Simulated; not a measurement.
Formation energy of PaZn (CuAu-type structure)

Level of theory: DFT, LDA, scalar-relativistic, collinear spin; plane waves to 420 eV with PAW datasets, 10×10×8 k-mesh, Gaussian smearing of 0.05 eV; PAW files: the program's generated set soft_2.

The start was a prototype's sites filled with these elements, not a measured cell.

It takes space group P4/mmm (No. 123, tetragonal). Conventional cell: a = 2.938 Å, b = 2.938 Å, c = 4.394 Å, α = 90.00°, β = 90.00°, γ = 90.00°. Pa (site symmetry 4/mmm) is surrounded by 4 Pa at 2.94 Å and 8 Zn at 3.02 Å. Around Zn (site symmetry 4/mmm) lie 4 Zn at 2.94 Å and 8 Pa at 3.02 Å. (Neighbours are counted to 15 % beyond the shortest distance.)

The elements were computed in their standard states with the same datasets, cutoff and functional (metals past bismuth relaxed, though not below 94.5 % of their measured volumes, the rest of the way estimated from pressure and bulk modulus). Total energies depend on the potentials used, so only differences within one code and one set of settings carry meaning.

Energy of the relaxed cell (2 atoms, smearing extrapolated to zero): -16525.119 eV. Elements, in eV/atom: Pa -13278.857, Zn -3246.260.

**Question.** What is the formation energy?

**Answer.** [-16525.119 − (1 × -13278.857 + 1 × -3246.260)] / 2 = 0.00 eV/atom, or 0 kJ per mole of atoms.

The value is for 0 K, without zero-point energy. A negative value shows stability against the elements alone, not against other compounds or structures.

With 25 valence electrons in the calculation's cell and no magnetic order, the bands, two electrons each, can't all be full or empty: band theory demands a metal. (Only strong correlation, outside this picture, could make a Mott insulator of it.)

For elements this heavy, spin–orbit coupling would shift levels and gaps; it isn't included here. The run wasn't fully tested for a lower electronic state. The starting moments died out; a magnetic state reached from other starts isn't excluded.

Cost: 5 of the runs behind this (inputs of 2 atoms) took 10 to 22 s of wall time each (median 18 s), on 4 threads (processor not recorded). The program was a development build.
